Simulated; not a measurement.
ZnSnO3 in space group R3c (No. 161; Zn on 6a, Sn on 6a, O on 18b), DFT-r²SCAN with PAW potentials. The conduction-band minimum lies at Γ, with 1 equivalent valley. Second derivatives d²E/dk² of the lowest band at one valley (eV·Å²), along Cartesian directions:

```json
[
 {"direction": "[100]", "d²E/dk²": "34.48"},
 {"direction": "[010]", "d²E/dk²": "34.48"},
 {"direction": "[001]", "d²E/dk²": "34.67"},
 {"direction": "[110]", "d²E/dk²": "34.48"},
 {"direction": "[101]", "d²E/dk²": "34.58"},
 {"direction": "[011]", "d²E/dk²": "34.58"}
]
```

Find the principal effective masses, the density-of-states mass and the conductivity mass.

Off-diagonal terms follow from H_xy = H[110] − (H_xx + H_yy)/2, and m*/mₑ = 7.620 eV·Å² over each eigenvalue: 0.22, 0.22, 0.22. One valley's DOS mass (m₁m₂m₃)^(1/3) = 0.22, conductivity mass 3/(Σ 1/mᵢ) = 0.22 mₑ.

What effective density of states Nc follows at 300 K for parabolic valleys?

Nc = 2.509e19 × 1 × (0.22)^(3/2) ≈ 2.6e18 cm⁻³.

The cell was relaxed with r²SCAN under the symmetry of its start. Scalar-relativistic: spin–orbit coupling is off unless named, which matters more the heavier the elements.

Potentials: the later of the program's two PAW sets.

Edges and masses are those of Kohn–Sham bands, whose gap is no quasiparticle gap.
